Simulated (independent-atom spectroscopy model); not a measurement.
# X-ray reflectivity of TiO₂ / Co / Ti / MgO

Calculated: specular X-ray reflectivity by Parratt recursion with Névot-Croce roughness and Henke factors; no beam divergence or background; θ is the grazing angle of incidence, not 2θ. Photon energy 8047.8 eV; layers from the top.

```tsv
layer	density (g/cm³)	thickness (nm)	roughness of its top (nm)
TiO₂	3.93	47.7	0.46
Co	8.47	2.08	0.69
Ti	4.34	11	0.69
MgO	3.58	substrate	0.6
```

| θ (°) | log₁₀ R |
| --- | --- |
| 0.07 | -0.01 |
| 0.09 | -0.01 |
| 0.11 | -0.02 |
| 0.13 | -0.02 |
| 0.15 | -0.03 |
| 0.17 | -0.03 |
| 0.19 | -0.04 |
| 0.21 | -0.05 |
| 0.23 | -0.06 |
| 0.25 | -0.08 |
| 0.27 | -0.14 |
| 0.29 | -0.54 |
| 0.31 | -0.59 |
| 0.33 | -1.33 |
| 0.35 | -0.86 |
| 0.37 | -1.62 |
| 0.39 | -1.50 |
| 0.41 | -1.24 |
| 0.43 | -1.70 |
| 0.45 | -2.48 |
| 0.47 | -1.56 |
| 0.49 | -1.57 |
| 0.51 | -2.46 |
| 0.53 | -2.27 |
| 0.55 | -1.70 |
| 0.57 | -1.88 |
| 0.59 | -3.21 |
| 0.61 | -2.33 |
| 0.63 | -1.94 |
| 0.65 | -2.17 |
| 0.67 | -3.45 |
| 0.69 | -2.69 |
| 0.71 | -2.22 |
| 0.73 | -2.34 |
| 0.75 | -3.15 |
| 0.77 | -3.22 |
| 0.79 | -2.46 |
| 0.81 | -2.43 |
| 0.83 | -2.96 |
| 0.85 | -3.76 |
| 0.87 | -2.69 |
| 0.89 | -2.55 |
| 0.91 | -2.94 |
| 0.93 | -4.28 |
| 0.95 | -3.02 |
| 0.97 | -2.76 |
| 0.99 | -3.01 |
| 1.01 | -4.16 |
| 1.03 | -3.56 |
| 1.05 | -3.05 |

The reflectivity stays below one half from 0.29° on. Away from its ends the grid shows 10 minima deeper than 0.02 in log₁₀ R, and log₁₀ R is -3.0 at 1.05°. Above the critical angle this step would barely resolve the fastest fringes.
